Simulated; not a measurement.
BiClO:
```cif
data_Bi2Cl2O2
_chemical_formula_sum 'Bi2 Cl2 O2'
_space_group_name_H-M_alt 'P4/nmm :1'
_space_group_IT_number 129
_space_group_name_Hall 'P 4ab 2ab -1ab'
_cell_length_a 3.90917
_cell_length_b 3.90917
_cell_length_c 8.16864
_cell_angle_alpha 90.000
_cell_angle_beta 90.000
_cell_angle_gamma 90.000
loop_
_space_group_symop_operation_xyz
  'x, y, z'
  '-y+1/2, x+1/2, z'
  '-x, -y, z'
  'y+1/2, -x+1/2, z'
  'x+1/2, -y+1/2, -z'
  '-y, -x, -z'
  '-x+1/2, y+1/2, -z'
  'y, x, -z'
  '-x+1/2, -y+1/2, -z'
  'y, -x, -z'
  'x+1/2, y+1/2, -z'
  '-y, x, -z'
  '-x, y, z'
  'y+1/2, x+1/2, z'
  'x, -y, z'
  '-y+1/2, -x+1/2, z'
loop_
_atom_site_label
_atom_site_type_symbol
_atom_site_symmetry_multiplicity
_atom_site_Wyckoff_symbol
_atom_site_fract_x
_atom_site_fract_y
_atom_site_fract_z
_atom_site_occupancy
Bi1 Bi 2 c 0.50000 0.00000 0.34349 1
Cl1 Cl 2 c 0.00000 0.50000 0.17285 1
O1 O 2 b 0.50000 0.50000 0.50000 1
```

Relaxed with PBE.

Problem. Which orbitals make up the states near the band edges in PBE in a plane-wave PAW code?

Solution. Top 1 eV of the valence band: Cl 3p 62 %, O 2p 30 %, Bi 6s 5 %. Bottom 1 eV of the conduction band: Bi 6p 74 %, O 2s 8 %, O 2p 7 %. Projections are on Löwdin-orthogonalised atomic valence shells; empty p or d shells of many metals are not among them.

Problem. Tabulate the density of states.

Solution. States/eV per cell of 6 atoms, in 0.25 eV bins, energy from the valence-band maximum.

```
E (eV)  total  Cl 3p  O 2p  Bi 6p
------  -----  -----  ----  -----
-7.85    0.65   0.03  0.04   0.01
-7.60    0.57   0.02  0.03   0.01
-7.35    0.52   0.02  0.01   0.01
-7.10    0.38   0.01  0.00   0.01
-6.85    0.00   0.00  0.00   0.00
-6.60    0.00   0.00  0.00   0.00
-6.35    0.00   0.00  0.00   0.00
-6.10    0.00   0.00  0.00   0.00
-5.85    0.00   0.00  0.00   0.00
-5.60    0.00   0.00  0.00   0.00
-5.35    0.00   0.00  0.00   0.00
-5.10    0.00   0.00  0.00   0.00
-4.85    0.00   0.00  0.00   0.00
-4.60    1.77   0.18  1.00   0.51
-4.35    4.45   0.44  2.65   1.21
-4.10    3.70   0.49  2.07   1.03
-3.85    2.39   0.33  1.37   0.62
-3.60    2.31   0.34  1.34   0.56
-3.35    1.63   0.30  0.87   0.40
-3.10    4.08   0.92  1.94   1.01
-2.85    4.66   1.34  2.01   1.11
-2.60    3.98   1.21  1.72   0.89
-2.35    3.37   1.09  1.52   0.66
-2.10    4.62   1.59  2.05   0.80
-1.85    4.34   1.51  1.99   0.65
-1.60    4.53   2.12  1.77   0.47
-1.35    6.66   4.27  1.86   0.32
-1.10   11.28   7.58  3.25   0.22
-0.85   12.96   8.52  3.94   0.20
-0.60    9.17   5.79  2.83   0.13
-0.35    7.64   4.43  2.15   0.19
-0.10    2.47   1.19  0.84   0.06
0.15     0.00   0.00  0.00   0.00
0.40     0.00   0.00  0.00   0.00
0.65     0.00   0.00  0.00   0.00
0.90     0.00   0.00  0.00   0.00
1.15     0.00   0.00  0.00   0.00
1.40     0.00   0.00  0.00   0.00
1.65     0.00   0.00  0.00   0.00
1.90     0.00   0.00  0.00   0.00
2.15     0.00   0.00  0.00   0.00
2.40     0.00   0.00  0.00   0.00
2.65     0.02   0.00  0.00   0.01
2.90     0.19   0.00  0.01   0.14
3.15     0.31   0.01  0.02   0.23
3.40     0.52   0.02  0.04   0.39
3.65     1.65   0.13  0.09   1.17
3.90     3.41   0.35  0.20   2.34
4.15     2.61   0.24  0.23   1.78
4.40     3.65   0.31  0.47   2.37
4.65     3.93   0.30  0.55   2.63
4.90     2.83   0.19  0.40   1.97
5.15     5.80   0.30  0.90   4.18
5.40     5.52   0.36  0.93   3.80
5.65     4.03   0.25  0.77   2.69
5.90     4.73   0.32  0.85   3.19
6.15     3.74   0.30  0.70   2.47
6.40     4.11   0.39  0.84   2.59
6.65     0.70   0.04  0.12   0.48
6.90     0.26   0.01  0.05   0.19
7.15     0.00   0.00  0.00   0.00
7.40     0.00   0.00  0.00   0.00
```

The workflow started from an entry of the Crystallography Open Database (COD, 293 K). Its standing as an ambient phase is unchecked. The PBE relaxation kept the symmetry of its start; its stability against distortions is not shown here. A crystal of weakly bound layers computed without a dispersion correction: the cell and the soft elastic constants depend strongly on that. Scalar-relativistic: spin–orbit coupling is off unless named, which matters more the heavier the elements.

Potentials: the later of the program's two PAW sets.
